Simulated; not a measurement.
V$_{2}$OTe$_{2}$:
```yaml
crystal:
  lattice:
    - [3.92798, 0.00000, 0.00000]
    - [0.00000, 3.92798, 0.00000]
    - [0.00000, 0.00000, 34.00000]
  atoms:
    - { symbol: O, position: [0.00000, 0.00000, 0.50000] }
    - { symbol: V, position: [0.50000, 0.00000, 0.50000] }
    - { symbol: V, position: [0.00000, 0.50000, 0.50000] }
    - { symbol: Te, position: [0.50000, 0.50000, 0.55816] }
    - { symbol: Te, position: [0.50000, 0.50000, 0.44184] }
```
The run is spin-polarised; directions of the spins, atom by atom: 0 ↑ ↓ 0 0.
Free-standing layer in the xy plane with vacuum along z and no interaction between images.

Relaxed with PBE. Special points in fractions of this cell's reciprocal vectors: M (0.500, 0.500, 0.000); Γ (0.000, 0.000, 0.000); X (0.000, 0.500, 0.000).

Q: List the band energies nearest the Fermi level at these points for DFT-PBE with PAW potentials.

A: In eV from the Fermi level; about four levels below and three above (degenerate sets whole), none deeper than 8.9 eV; points with the same levels are listed once.

```
k                      below           above
---  -----------------------  --------------
M ↑  -2.62 -2.54 -0.91 -0.43  0.67 1.01 1.77
Γ ↑  -1.51 -1.01 -0.44 -0.42  0.17 0.29 1.02
X ↑  -1.82 -1.70 -0.77 -0.37  0.61 0.87 1.18
X ↓  -2.17 -2.00 -1.36 -0.73  0.34 0.62 0.80
```

Space group P4/mmm (V2Se2O-type). The layer was typed in or built on a layer type; whether it exists free-standing was not checked. Symmetry was held in the PBE relaxation, as lowered by the spin order; whether a distortion lowers the energy is not shown. The final state is antiferromagnetic, chosen from 3 collinear starts compared on coarse meshes (ties went to the first, and starts can fall back to one state), not a proven ground state. No Hubbard U is applied. The compound may be a true metal, but semilocal functionals without U, or a wrong spin order, can also close a gap. Point labels and valley counts follow the cell and symmetry of the run, lower than the named group. Spin–orbit coupling is left out wherever it is not named.

Potentials: the later of the program's two PAW sets.
